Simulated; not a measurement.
## Formation energy of RbPaO₂ in the NaFeO2-type structure

Level of theory: DFT, LDA, scalar-relativistic, collinear spin; plane waves to 420 eV with PAW datasets, 10×10×10 k-mesh, Gaussian smearing of 0.05 eV. The datasets are the program's generated set soft_2.

The structure was built from a prototype; whether the compound forms in it isn't claimed.

Symmetry: R-3m, No. 166, trigonal system. Conventional cell: a = 3.394 Å, b = 3.394 Å, c = 19.741 Å, α = 90.00°, β = 90.00°, γ = 120.00°. Rb (site symmetry -3m) has 6 O at 2.80 Å as nearest neighbours. Pa (site symmetry -3m) has 6 O at 2.34 Å as nearest neighbours. Around O (site symmetry 3m) lie 3 Pa at 2.34 Å. (Shells end 15 % past the nearest neighbour.)

The elements were computed in their standard states (gases as isolated molecules) with the same datasets, cutoff and functional (metals past bismuth relaxed, though not below 94.5 % of their measured volumes, the rest of the way estimated from pressure and bulk modulus). Total energies depend on the potentials used, so only differences within one code and one set of settings carry meaning.

Energy of the relaxed cell (4 atoms, smearing extrapolated to zero): -17564.712 eV. Elements, in eV/atom: Rb -3170.751, Pa -13278.857, O -552.352.

**Question.** What is the formation energy?

**Answer.** [-17564.712 − (1 × -3170.751 + 1 × -13278.857 + 2 × -552.352)] / 4 = -2.60 eV/atom, or -251 kJ per mole of atoms.

The value is for 0 K, without zero-point energy and without any correction for the binding of gas molecules. Uncorrected semilocal values for oxides, chalcogenides and halides often miss by tenths of an eV an atom. A negative value shows stability against the elements alone, not against other compounds or structures.

For elements this heavy, spin–orbit coupling would shift levels and gaps; it isn't included here. The run wasn't fully tested for a lower electronic state. The starting moments died out; a magnetic state reached from other starts isn't excluded.

The run behind this (4 atoms in its input, 3 SCF iterations) took 46 s of wall time on 4 threads of Arm Neoverse N1, with a peak memory of 1.1 GiB. The command was `dft run input.yaml --threads 4 --pin off --max-ram 4096MiB --backend cpu --events-out ev --progress --plain --runs-dir out`. The host was shared, and the program was a development build.
